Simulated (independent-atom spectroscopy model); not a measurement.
## X-ray reflectivity of NbN / In₂O₃ / MgO / Al₂O₃

Calculated: specular X-ray reflectivity by Parratt recursion with Névot-Croce roughness and Henke factors; no beam divergence or background; θ is the grazing angle of incidence, not 2θ. Photon energy 10000 eV; layers from the top.

```
layer  density (g/cm³)  thickness (nm)  roughness of its top (nm)
  NbN                8            54.8                       0.75
In₂O₃             6.89            8.62                       0.18
  MgO             3.42            44.7                       0.37
Al₂O₃             3.95       substrate                       0.11
```

(θ (°), log₁₀ R): (0.060, -0.01), (0.070, -0.01), (0.080, -0.01), (0.090, -0.01), (0.100, -0.01), (0.110, -0.01), (0.120, -0.01), (0.130, -0.01), (0.140, -0.02), (0.150, -0.02), (0.160, -0.02), (0.170, -0.02), (0.180, -0.02), (0.190, -0.02), (0.200, -0.03), (0.210, -0.03), (0.220, -0.03), (0.230, -0.04), (0.240, -0.04), (0.250, -0.04), (0.260, -0.05), (0.270, -0.06), (0.280, -0.07), (0.290, -0.08), (0.300, -0.11), (0.310, -0.21), (0.320, -0.43), (0.330, -0.65), (0.340, -0.75), (0.350, -0.92), (0.360, -0.98), (0.370, -1.11), (0.380, -1.25), (0.390, -1.23), (0.400, -1.27), (0.410, -1.56), (0.420, -1.60), (0.430, -1.37), (0.440, -1.51), (0.450, -1.91), (0.460, -1.93), (0.470, -1.63), (0.480, -1.59), (0.490, -1.98), (0.500, -2.43), (0.510, -1.95), (0.520, -1.81), (0.530, -1.92), (0.540, -2.36), (0.550, -2.64)

The reflectivity stays below one half from 0.32° on. Away from its ends the grid shows 4 minima deeper than 0.02 in log₁₀ R, and log₁₀ R is -2.6 at 0.55°. Above the critical angle this step would barely resolve the fastest fringes.
